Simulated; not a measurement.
Values for one crystal, relaxed and computed with an electronic-structure code at the PBEsol level (PAW); other levels are named.

| Item | Result |
|---|---|
| Volume per atom | 16.24 Å³ |
| Band gap | 6.35 eV (smallest direct gap 6.35 eV) |
| Valence-band maximum | on the K–Γ line, 79 % of the way from K |
| Hill bulk and shear moduli | 35.0 and 23.6 GPa |
| Hole effective mass | 0.57, 2.0, 13 mₑ (principal values) |
| Debye temperature from the elastic constants | 430 K |
| Pressure derivative B′ | 4.3 |

Q: Pick the material that matches.
A. AlN, rock salt
B. LiF, zinc blende
C. LiCl, rock salt
D. MgS, rock salt

A: C, LiCl, rock salt

Space group Fm-3m (rock salt). Symmetry was held in the PBEsol relaxation.

Potentials: the earlier of the program's two PAW sets. The files were generated under PBE; for other functionals the program regenerates the frozen cores, and for LDA and PBEsol the local potential too.
